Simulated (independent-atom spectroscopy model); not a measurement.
Calculated thin-foil intensities (RBEB ionisation, xraylib yields and rates) for an ideal detector. Only a fixed set of main lines is modelled (Kα, Kβ; from Sc Lℓ, Lη, Lα, Lβ1-4,6,15, Lγ1-3; from Gd Mα and Mβ, which are rough), and Siegbahn partners within 80 eV are merged at their weighted mean. Lines under 0.5 % are left out. Conditions: 60 keV beam, spectrum up to 10 keV.

**Question.** Every element of the compound shows at least one peak. Which elements are present, and in what ratio?

```csv
energy (keV),relative intensity
0.556,8.9
0.568,2.6
0.637,66.9
0.648,20.7
0.720,4.1
1.037,4.9
1.068,1.9
1.188,100.0
1.219,42.2
1.291,65.6
1.291,5.4
1.328,24.8
5.743,3.1
5.895,83.2
6.490,11.1
6.491,73.9
6.534,0.85
7.204,6.0
7.248,31.7
7.370,8.4
7.374,0.73
7.636,12.5
8.426,5.6
8.737,3.5
9.876,59.0
```

In this model the signal per atom, relative to the largest, is 0.832 for the peak at 5.895, 1.00 for the peak at 1.188, 0.739 for the peak at 6.491.

**Answer.** DyMnGe. Assignments: 0.556 Mn Lℓ, 0.568 Mn Lη, 0.637 Mn Lα1,2, 0.648 Mn Lβ1, 0.720 Mn Lβ3,4, 1.037 Ge Lℓ, 1.068 Ge Lη, 1.188 Ge Lα1,2, 1.219 Ge Lβ1, 1.291 Dy Mα1,2, 1.291 Ge Lβ3,4, 1.328 Dy Mβ, 5.743 Dy Lℓ, 5.895 Mn Kα1,2, 6.490 Mn Kβ1,3, 6.491 Dy Lα1,2, 6.534 Dy Lη, 7.204 Dy Lβ4, 7.248 Dy Lβ1, 7.370 Dy Lβ3, 7.374 Dy Lβ6, 7.636 Dy Lβ2,15, 8.426 Dy Lγ1, 8.737 Dy Lγ2,3, 9.876 Ge Kα1,2. Intensity over signal per atom gives Mn 83.2/0.832 ≈ 100, Ge 100.0/1.00 ≈ 100, Dy 73.9/0.739 ≈ 100, in the ratio 1 : 1 : 1.
